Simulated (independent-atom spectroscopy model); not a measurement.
## X-ray reflectivity of SiC / MgO / Fe / ZrO₂ / Si

Calculated: specular X-ray reflectivity by Parratt recursion with Névot-Croce roughness and Henke factors; no beam divergence or background; θ is the grazing angle of incidence, not 2θ. Photon energy 10000 eV; layers from the top.

| layer | density (g/cm³) | thickness (nm) | roughness of its top (nm) |
| --- | --- | --- | --- |
| SiC | 2.94 | 2.28 | 0.76 |
| MgO | 3.5 | 2.64 | 0.74 |
| Fe | 6.71 | 2.41 | 0.65 |
| ZrO₂ | 5.6 | 15.4 | 0.8 |
| Si | 2.33 | substrate | 0.14 |

```
θ (°)  log₁₀ R
 0.08    -0.01
 0.11    -0.01
 0.14    -0.01
 0.17    -0.02
  0.2    -0.03
 0.23    -0.07
 0.26    -0.18
 0.29    -0.73
 0.32    -1.73
 0.35    -1.25
 0.38    -1.49
 0.41    -2.22
 0.44    -3.62
 0.47    -2.84
  0.5    -2.77
 0.53    -2.67
 0.56    -2.51
 0.59    -2.54
 0.62    -2.89
 0.65    -3.84
 0.68    -3.25
 0.71    -2.77
 0.74    -2.68
 0.77    -2.86
  0.8    -3.36
 0.83    -4.38
 0.86    -3.67
 0.89    -3.33
 0.92    -3.33
 0.95    -3.58
 0.98    -4.10
 1.01    -4.65
 1.04    -4.44
 1.07    -4.27
  1.1    -4.21
 1.13    -4.13
 1.16    -4.09
 1.19    -4.21
 1.22    -4.58
 1.25    -5.12
```

The reflectivity stays below one half from 0.29° on. Away from its ends the grid shows 5 minima deeper than 0.02 in log₁₀ R, and log₁₀ R is -5.1 at 1.25°.
